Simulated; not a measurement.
Mg:
```
CELL_PARAMETERS angstrom
      3.04460     0.00000     0.00000
     -1.52230     2.63670     0.00000
      0.00000     0.00000    26.00000
ATOMIC_POSITIONS crystal
  Mg 0.00000 0.00000 0.50000
```
Free-standing layer in the xy plane with vacuum along z and no interaction between images.

In-plane strain on the r²SCAN+D4-relaxed layer, atoms relaxed; the unnamed program at the r²SCAN+D4 level (PAW). Strained cells keep their symmetry and size, so buckling under compression is not allowed; words on stability below refer to the unstrained layer.

```tsv
strain x / y (%)	ΔE (meV/atom)	tension xx (N/m)	tension yy (N/m)	work function (eV)
-4 / -4	36.5	-1.99	-1.99	3.75
-2 / -2	8.7	-0.90	-0.90	3.70
-1 / 0	1.0	-0.40	-0.03	3.66
0 / 0	0.0	-0.01	-0.01	3.65
1 / 0	0.9	0.34	0.03	3.63
2 / 2	7.4	0.70	0.70	3.59
4 / 4	27.7	1.24	1.24	3.53
```

Space group P6/mmm (flat triangular-type). The layer was typed in or built on a layer type; whether it exists free-standing was not checked. It is flat by the symmetry kept. The r²SCAN+D4 relaxation kept the symmetry of its start; whether a distortion lowers the energy is not shown. The pairwise dispersion correction was not fitted to metals.

Potentials: the later of the program's two PAW sets.
